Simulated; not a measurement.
Sb₂Os in space group Pnnm (No. 58; Os on 2a, Sb on 4g) under volume change, DFT-PBE with PAW potentials, shape and atoms relaxed at each volume.

| V (Å³/atom) | E − E(relaxed) (meV/atom) | P (GPa) |
|---|---|---|
| 20.078 | 83.9 | 14.86 |
| 20.740 | 35.0 | 9.00 |
| 21.402 | 8.2 | 4.11 |
| 22.064 | 0.0 | 0.00 |
| 22.726 | 7.3 | -3.43 |
| 23.387 | 27.5 | -6.28 |
| 24.049 | 58.5 | -8.66 |

Task: What does a third-order Birch–Murnaghan fit give for V₀, B₀ and B′?

Result: V₀ = 22.06 Å³/atom, B₀ = 125 GPa, B′ = 5.0.

The workflow started from an entry of the Crystallography Open Database (COD, 298 K). Its standing as an ambient phase is unchecked. Symmetry was held in the PBE relaxation; its stability against distortions is not shown here. No spin polarisation was allowed. Scalar-relativistic: spin–orbit coupling is off unless named, which matters more the heavier the elements.

Potentials: the later of the program's two PAW sets.
